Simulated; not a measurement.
Consider the following.

MnO2:
```
MnO2
1.0
    6.81637     1.42241     0.00000
   -6.81637     1.42241     0.00000
   -6.68724     0.00000     6.87602
Mn O
4 8
Cartesian
  0.12585   1.42241   2.19782
 -6.81309   1.42241   4.67820
  4.64405   1.42241   0.12193
-11.33129   1.42241   6.75409
  0.96932   1.42241   5.41871
 -7.65656   1.42241   1.45731
  1.36869   1.42241   0.79043
 -8.05593   1.42241   6.08560
 -5.81247   1.42241   3.07556
 -0.87477   1.42241   3.80046
 -3.09035   1.42241   0.95376
 -3.59689   1.42241   5.92226
```
The run is spin-polarised; directions of the spins, atom by atom: ↑ ↓ ↑ ↓ 0 0 0 0 0 0 0 0.

This is the HSE06-relaxed structure. Tensor components refer to the Cartesian frame of this cell.

All from DFT-HSE06 with PAW potentials, unless another level is named. Estimate the smallest direct gap on the standard path.

3.48 eV.

What about the band gap?

3.18 eV (indirect).

And the valence-band maximum?

at A (k = 0.000, 0.000, 0.500 in fractions of the reciprocal vectors).

Space group C2/m. The first step of the workflow began from a Materials Project structure, measured or hypothetical; the Crystallography Open Database files this formula in space group No. 12, but the cells were not matched. It is not the phase usual at ambient conditions (space group No. 136). Symmetry was held in the HSE06 relaxation, as lowered by the spin order; whether a distortion lowers the energy is not shown. The final state is antiferromagnetic, the only order run, not a proven ground state. Other orbital occupations within this spin state were not tried. The hybrid was solved on a coarse mesh, the path and, where they were found, the r²SCAN edge points; its band edges are the extreme levels among these.

Potentials: the later of the program's two PAW sets.
